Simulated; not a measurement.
Sc2NO2:
```xyz
5
Lattice="3.2331 0.0000 0.0000 -1.6165 2.7999 0.0000 0.0000 0.0000 35.0000" Properties=species:S:1:pos:R:3 pbc="T T F"
O      0.0000     1.8666    15.3134
Sc     1.6165     0.9333    16.0645
N      0.0000     0.0000    17.5000
Sc     0.0000     1.8666    18.9355
O      1.6165     0.9333    19.6866
```
The run is spin-polarised; directions of the spins, atom by atom: 0 0 ↓ 0 0.
The layer is periodic in x and y and isolated along z.

Relaxed with r²SCAN+D4. Special points in fractions of this cell's reciprocal vectors: Γ (0.000, 0.000, 0.000); M (0.500, 0.000, 0.000); K (0.333, 0.333, 0.000).

Question: List the band energies nearest the Fermi level at these points for DFT-r²SCAN+D4 with PAW potentials.

Answer: In eV from the Fermi level; about four levels below and three above (degenerate sets whole), none deeper than 8.9 eV; points with the same levels are listed once.

```tsv
k	below	above
Γ ↑	-2.76 -2.76 -2.46 -2.46 -2.04	0.43 1.02 1.02
M ↑	-1.43 -0.75 -0.15 -0.11	4.71 5.82 5.89
K ↑	-1.74 -1.74 -0.84 -0.44 -0.44	4.78 5.49 5.49
Γ ↓	-2.25 -0.74 -0.03 -0.03	4.94 4.94 5.05
M ↓	-1.65 -1.37 -1.08 -1.04	4.66 5.78 5.89
K ↓	-1.97 -1.97 -0.96 -0.96	4.76 5.47 5.47
```

Space group P-3m1 (M2XT2 MXene (fcc sites)-type). The layer was typed in or built on a layer type; whether it exists free-standing was not checked. The r²SCAN+D4 relaxation kept the symmetry of its start; its stability against distortions is not shown here. Spin order of the final state: ferromagnetic, chosen from 3 collinear starts compared on coarse meshes (ties went to the first, and starts can fall back to one state), not a proven ground state. Other orbital occupations within this spin state were not tried. No Hubbard U is applied.

Potentials: the later of the program's two PAW sets.
